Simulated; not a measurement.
Input file for the program:

Input:
```yaml
crystal:
  lattice:
    - [7.3935065388, 0.0, 0.0]
    - [-3.6967532694, 6.4029644857, 0.0]
    - [0.0, 0.0, 3.8061007188]
  atoms:
    - { symbol: Y, position: [0.0, 0.5884249625, 0.5] }
    - { symbol: Y, position: [0.5884249625, 0.0, 0.5] }
    - { symbol: Y, position: [0.4115750375, 0.4115750375, 0.5] }
    - { symbol: In, position: [0.0, 0.2522351973, 0.0] }
    - { symbol: In, position: [0.2522351973, 0.0, 0.0] }
    - { symbol: In, position: [0.7477648027, 0.7477648027, 0.0] }
    - { symbol: Ni, position: [0.0, 0.0, 0.5] }
    - { symbol: Ni, position: [0.6666666667, 0.3333333333, 0.0] }
    - { symbol: Ni, position: [0.3333333333, 0.6666666667, 0.0] }
kpoints:
  mp_grid: { grid: [7, 7, 11] }
hamiltonian:
  xc: r2scan
  pseudopotentials: { kind: paw }
scf:
  occupations: { method: gaussian, width: 0.1 }
relax:
  f_tol: 0.01
  max_steps: 60
  cell: { stress_tol: 0.008 }
output: { eigenvalues: true }
```

Output (shortened):

```
Pseudopotential: Y, paw, valence charge 11
Pseudopotential: In, paw, valence charge 13
Pseudopotential: Ni, paw, valence charge 18
Functional definition: r2SCAN
Crystal: 9 atoms, lattice volume = 180.182 Å³
Basis set: ecut = 500 eV, 4591 PW (Γ), exchange–correlation on 216×216×120 points (64 copies of the dense FFT grid, shifted against one another)
Bands: 76, of which v1, the nominal top of the filled ones, is band 63 counted from 1 (62 counted from 0)
Symmetry: 12 space group operations
Space group: P-62m (ITA 189), of the structure as read, at distance tolerance 5.6e-5 Å
k-points: 48 of 539 (time reversal used)
SCF 1 converged in 12 iterations: F = -45955.496522 eV  dr2 = 3.90e-8
relax step   1: F+E_penalty+E_count = -45955.49652169 eV  Δ(F+E_penalty+E_count) = +0.000e0 eV  max|allowed force component| = 3.323e-2 eV/Å  Δτ_max = 0.0000 Å  P = +0.035 GPa  Ω = 180.182 Å³  (12 SCF iters, dr2 threshold 1.00e-7 eV, accepted)
Crystal: 9 atoms, lattice volume = 180.371 Å³
Basis set: ecut = 500 eV, 4543 PW (Γ), exchange–correlation on 216×216×120 points (64 copies of the dense FFT grid, shifted against one another)
SCF 2 converged in 9 iterations: F = -45955.497626 eV  dr2 = 7.71e-8
relax step   2: F+E_penalty+E_count = -45955.49762626 eV  Δ(F+E_penalty+E_count) = -1.105e-3 eV  max|allowed force component| = 5.027e-2 eV/Å  Δτ_max = 0.0078 Å  P = -0.026 GPa  Ω = 180.371 Å³  energy of the carried Pulay correction = -7.612e-5 eV  (9 SCF …
Crystal: 9 atoms, lattice volume = 180.304 Å³
SCF 3 converged in 9 iterations: F = -45955.498456 eV  dr2 = 1.24e-8
relax step   3: F+E_penalty+E_count = -45955.49845625 eV  Δ(F+E_penalty+E_count) = -8.300e-4 eV  max|allowed force component| = 2.209e-2 eV/Å  Δτ_max = 0.0046 Å  P = +0.008 GPa  Ω = 180.304 Å³  energy of the carried Pulay correction = -4.896e-5 eV  (9 SCF …
Crystal: 9 atoms, lattice volume = 180.353 Å³
SCF 4 converged in 7 iterations: F = -45955.498557 eV  dr2 = 1.95e-8
relax step   4: F+E_penalty+E_count = -45955.49855727 eV  Δ(F+E_penalty+E_count) = -1.010e-4 eV  max|allowed force component| = 2.793e-3 eV/Å  Δτ_max = 0.0029 Å  P = -0.021 GPa  Ω = 180.353 Å³  energy of the carried Pulay correction = -6.903e-5 eV  (7 SCF …
Crystal: 9 atoms, lattice volume = 180.299 Å³
SCF 5 converged in 9 iterations: F = -45955.498582 eV  dr2 = 4.81e-11
relax step   5: F+E_penalty+E_count = -45955.49858240 eV  Δ(F+E_penalty+E_count) = -2.513e-5 eV  max|allowed force component| = 3.808e-4 eV/Å  Δτ_max = 0.0004 Å  P = +0.008 GPa  Ω = 180.299 Å³  energy of the carried Pulay correction = -4.726e-5 eV  (9 SCF …
Crystal: 9 atoms, lattice volume = 180.314 Å³
SCF 6 converged in 8 iterations: F = -45955.498577 eV  dr2 = 1.70e-10
relax step   6: F+E_penalty+E_count = -45955.49857700 eV  Δ(F+E_penalty+E_count) = +5.399e-6 eV  max|allowed force component| = 6.437e-6 eV/Å  Δτ_max = 0.0000 Å  P = +0.000 GPa  Ω = 180.314 Å³  energy of the carried Pulay correction = -5.330e-5 eV  (8 SCF …
Crystal: 9 atoms, lattice volume = 180.314 Å³
SCF 7 converged in 9 iterations: F = -45955.498633 eV  dr2 = 1.90e-12
relax step   7: F+E_penalty+E_count = -45955.49863324 eV  Δ(F+E_penalty+E_count) = -5.624e-5 eV  max|allowed force component| = 5.848e-5 eV/Å  Δτ_max = 0.0000 Å  P = +0.000 GPa  Ω = 180.314 Å³  stress off target by 3.73e-3 GPa  SCF on the basis re-selected at …
SCF converged after 9 iterations
Free energy (F): -45955.498633 eV
Harris-Foulkes:  -45955.498633 eV  (|F-HF|=3.64e-11)
Internal energy: -45955.461554 eV  (E = F + TS)
E sigma→0 (E₀):  -45955.480093 eV
Entropy (-TS):   -0.037080 eV (-4.120 meV/atom)
Fermi energy:    12.930558 eV
--- Per-component energies (eV) ---
  E_band       = -1417.999063
  E_kinetic    = 2504.263447
  E_local      = -18318.636530  (includes V_loc(G=0)·N_el)
  E_nonlocal   = 3180.531474
  E_hartree    = 7633.063235
  E_xc         = -1347.106504
  E_vxc        = -1344.496861  (∫ρ·V_xc dr)
  E_paw        = -26021.858586  (= ΣΔE_a)
  E_vpaw       = -2791.899168  (= ΣTr[D̂ρ^β])
  E_aug_tail   = 0.000723  (compensation charges beyond the density's cutoff)
  E_vtau       = 86.111216  (kinetic-family band-sum trace: ∫τ·v_τ [+ j·A + Jᵃ·Aᵃ] dr)
  E_ewald      = -13587.253385
  E_core_change = 1.534571  (= ΣΔE_core)
  E_smearing   = -0.037080  (= −TS)
  E_closure    =  0.000000  (closes the sum)
  Σ components = -45955.498633   (vs F -45955.498633, Δ=0.00e0)
--- Forces (eV/Å), atoms counted from 1 ---
  atom   1  Y      0.00001571    -0.00002721     0.00000000
  atom   2  Y     -0.00003142     0.00000000     0.00000000
  atom   3  Y      0.00001571     0.00002721     0.00000000
  atom   4  In    -0.00002924     0.00005065     0.00000000
  atom   5  In     0.00005848     0.00000000     0.00000000
  atom   6  In    -0.00002924    -0.00005065     0.00000000
  atom   7  Ni     0.00000000     0.00000000     0.00000000
  atom   8  Ni     0.00000000     0.00000000     0.00000000
  atom   9  Ni     0.00000000     0.00000000     0.00000000
  max |Σ_I F_I| component: 5.49e-17 eV/Å
--- Stress (GPa, compression-positive) ---
       -0.001586       0.000000       0.000000
        0.000000      -0.001586       0.000000
        0.000000       0.000000       0.003727
  P = ⅓ Tr σ = 0.0002 GPa (0.002 kbar)
--- Band table (eV; the first three rows and the last of 48) ---
  k-point 0: bands = ["-93.4331", "-93.4331", "-93.3570", "-52.4257", "-52.4257", "-52.3632", "-52.3316", "-52.3316", "-52.3315", "-52.3315", "-52.2615", "-52.2615", "-30.9853", "-30.9701", "-30.9701", "-10.4561", "-10.4400", "-10.4400", "-10.3588", …
  k-point 1: bands = ["-93.4331", "-93.4331", "-93.3570", "-52.4257", "-52.4257", "-52.3633", "-52.3316", "-52.3316", "-52.3315", "-52.3315", "-52.2615", "-52.2615", "-30.9844", "-30.9694", "-30.9694", "-10.4537", "-10.4380", "-10.4380", "-10.3573", …
  k-point 2: bands = ["-93.4331", "-93.4331", "-93.3570", "-52.4258", "-52.4258", "-52.3634", "-52.3316", "-52.3316", "-52.3315", "-52.3315", "-52.2615", "-52.2615", "-30.9821", "-30.9673", "-30.9673", "-10.4471", "-10.4329", "-10.4329", "-10.3532", …
  k-point 47: bands = ["-93.4331", "-93.4331", "-93.3570", "-52.4262", "-52.4262", "-52.3637", "-52.3316", "-52.3315", "-52.3315", "-52.3315", "-52.2615", "-52.2615", "-30.9687", "-30.9662", "-30.9606", "-10.4499", "-10.4421", "-10.4286", "-10.4121", …
--- Relaxed structure (6 steps of the walk, 6 accepted, 1 SCFs on fresh bases) ---
  F+E_penalty+E_count = -45955.49863324 eV   max|allowed force component| = 5.848e-5 eV/Å   (the final SCF, on the basis selected at the relaxed cell)
  cell:  # Å, volume = 180.3144 Å³
    - [7.365547590831064, 0.0, 0.0]
    - [-3.682773795415532, 6.378751326442972, 0.0]
    - [0.0, 0.0, 3.837864281219758]
  atoms:
    - { symbol: Y, position: [0.0, 0.5889568457965559, 0.5] }
    - { symbol: Y, position: [0.5889568457965559, 0.0, 0.5] }
    - { symbol: Y, position: [0.41104315420344417, 0.41104315420344417, 0.5] }
    - { symbol: In, position: [2.7755575615628914e-17, 0.2516093406505575, 0.0] }
    - { symbol: In, position: [0.25160934065055746, 0.0, 0.0] }
    - { symbol: In, position: [0.7483906593494426, 0.7483906593494427, 0.0] }
    - { symbol: Ni, position: [0.0, 0.0, 0.5] }
    - { symbol: Ni, position: [0.6666666666666667, 0.33333333333333337, 0.0] }
    - { symbol: Ni, position: [0.33333333333333337, 0.6666666666666669, 0.0] }
```

Cost: about 14 core-minutes (a rough figure) on shared cores.

The workflow started from a Materials Project entry (that database holds measured and hypothetical structures alike); the Crystallography Open Database copy checked does not list it. Whether it is the stable phase at ambient conditions was not checked. The cell was relaxed with r²SCAN under the symmetry of its start; whether a distortion lowers the energy is not shown. No spin polarisation was allowed. Spin–orbit coupling is left out wherever it is not named.

Potentials: the later of the program's two PAW sets.

The program is a plane-wave DFT code.
